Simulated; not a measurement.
Polymorphs of ZnSe, each relaxed with DFT-LDA with PAW potentials:

A: rock salt (Fm-3m)
a = 5.213 Å, b = 5.213 Å, c = 5.213 Å, α = 90.00°, β = 90.00°, γ = 90.00°

```tsv
atom	site	symmetry	x	y	z
Zn	4a	m-3m	0.0000	0.0000	0.0000
Se	4b	m-3m	0.5000	0.5000	0.5000
```

B: zinc blende (F-43m)
a = 5.5673 Å, b = 5.5673 Å, c = 5.5673 Å, α = 90.00°, β = 90.00°, γ = 90.00°

```
atom  site  symmetry       x       y       z
----  ----  --------  ------  ------  ------
Zn      4a      -43m  0.0000  0.0000  0.0000
Se      4d      -43m  0.7500  0.7500  0.7500
```

Put the candidates in order of energy per atom at 0 K, lowest first, for LDA.

B (+0 meV/atom), A (+259 meV/atom)

Give each one's gap.

A no gap; B 1.25 eV.

Not the usual ambient phase: A. All cells were relaxed under the symmetry of their starts (and spin orders); stability against distortions was not tested throughout. Spin–orbit coupling is left out wherever it is not named.

Energies hold the estimated change up to a 700 eV cutoff; steps of a few meV lie near the error of the meshes.

Potentials: the earlier of the program's two PAW sets. The files were generated under PBE; for other functionals the program regenerates the frozen cores, and for LDA and PBEsol the local potential too.
